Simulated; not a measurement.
## ZnO₂ and its competing phases

The calculation used DFT PBE+D3(BJ), scalar-relativistic, plane waves, PAW. Settings: cutoff 420 eV, Γ-centred meshes spaced at most about 0.3 Å⁻¹, and about 0.25 Å⁻¹ or finer for metals (2π included), Gaussian smearing. Spin is collinear in cells that carry moments; the others ran without spin or lost their moments.

Energies over the elements count from the elements' standard structures at the same level (O₂ as a molecule), with no fitted energy shifts.

These are static total energies at zero pressure. The magnetic state reached may not be the lowest.

The competitors are the elements and 3 reference phases of this chemical system (from databases or known types: Zn5O12, ZnO, ZnO2), relaxed at the same level; other known phases may be missing.

The candidate was reached from: sheets of the MnO2 type as a bilayer. Only a and b repeat, and vacuum parts the sheet from its images along c.

```
CELL_PARAMETERS angstrom
3.10197 0.00000 0.00000
-1.55098 2.68638 0.00000
0.00000 0.00000 37.40922
ATOMIC_POSITIONS crystal
Zn 0.66667 0.33333 0.22806
Zn 0.00000 0.00000 0.33320
O 0.00000 0.00000 0.25352
O 0.33333 0.66667 0.20312
O 0.33333 0.66667 0.30803
O 0.66667 0.33333 0.35814
```

The lowest competing mixture at this composition:

```csv
phase,space group,source,share of atoms,ΔE_f (eV/atom)
O₂ gas,-,element,0.3333,0.000
ZnO,P6_3mc (No. 186),COD,0.6667,-1.432
```

Question: What are the hull's energy here, the candidate's formation energy and its margin?

Answer: The hull lies at -0.955 eV/atom, the weighted sum of the last column. The candidate has -0.228 eV/atom, which is 0.73 eV/atom above it. The rivals are bulk phases, so the margin includes the cost of making a free sheet. It carries parallel moments up to 0.9 μB.
